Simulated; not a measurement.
GaP (zinc blende, F-43m) under volume change, plane-wave PAW PBEsol, scaled uniformly.

| V (Å³/atom) | E − E(relaxed) (meV/atom) | P (GPa) | gap on the k-mesh (eV) |
|---|---|---|---|
| 18.301 | 51.3 | 9.88 | 1.26 |
| 18.904 | 21.5 | 6.04 | 1.33 |
| 19.508 | 5.1 | 2.77 | 1.40 |
| 20.111 | 0.0 | 0.00 | 1.46 |
| 20.714 | 4.5 | -2.35 | 1.51 |
| 21.318 | 17.2 | -4.34 | 1.33 |
| 21.921 | 36.9 | -6.03 | 1.11 |

What does a third-order Birch–Murnaghan fit give for V₀, B₀ and B′?

V₀ = 20.11 Å³/atom, B₀ = 84.8 GPa, B′ = 4.5.

The cell was relaxed with PBEsol under the symmetry of its start. Scalar-relativistic: spin–orbit coupling is off unless named, which matters more the heavier the elements.

Potentials: the earlier of the program's two PAW sets. The files were generated under PBE; for other functionals the program regenerates the frozen cores, and for LDA and PBEsol the local potential too.
